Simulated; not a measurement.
Method: r2SCAN, no spin polarisation; PAW, plane waves to 500 eV, 4×4×2 (shifted by 0, 0.5, 0.5 steps) mesh, fermi-dirac occupations (width 0.1 eV), atoms fixed.

Computed maps in the lattice plane spanned by a (left to right, 4.14 Å, 13 points from zero) and b (bottom to top, 4.22 Å, 13 points from zero), 89° apart, at height 0.171 along c. The fields are smooth PAW ones with compensation charges, not the true ones near nuclei.

Valence density. Digits on a logarithmic scale: 0 up to 0.03 e/Å³, each further digit a factor of 1.6, 9 from 1.3 e/Å³ up:
```
2335799996432
2234689975322
3334456654322
4444445443333
7765544443345
9997554444458
9998654444469
9998655444469
9997655444457
6766556554445
4555678865434
3345799996433
2345899997432
```

ELF. Ten even steps from '0' (0.00) to '9' (0.45):
```
3333300013333
2333331233332
2344433334422
3335776666432
3344799998533
0014699998433
0003599998431
0003599998431
1024698888533
3445654446533
3345443333443
4454410023343
3343300003333
```

Question: The cell is RbZn$_{4}$As$_{3}$. Which atoms lie within 0.2 Å of this plane, and where (fractions of a and b)?

Answer: Zn at (0.07, 0.43), Zn at (0.49, 0.99). The whole cell:
```
Rb Zn As
1.0
     4.14454    0.02078   -0.00674
     0.02078    4.22423   -0.04644
    -0.01673   -0.11527   10.01369
Rb Zn As
1 4 3
Direct
  0.99111 0.99471 0.49874
  0.06605 0.42705 0.17097
  0.48778 0.98803 0.16025
  0.98339 0.47537 0.82559
  0.51548 0.02632 0.82579
  0.47264 0.47778 0.31352
  0.54819 0.49640 0.70890
  0.03550 0.96219 0.98464
```

Origin: a known structure type with other elements, at an estimated volume, so it need not be a known compound. Caveats: atoms or cell far from equilibrium.

The run behind this (8 atoms in its input) took 55 s of wall time on one thread (processor not recorded). The program was a development build.
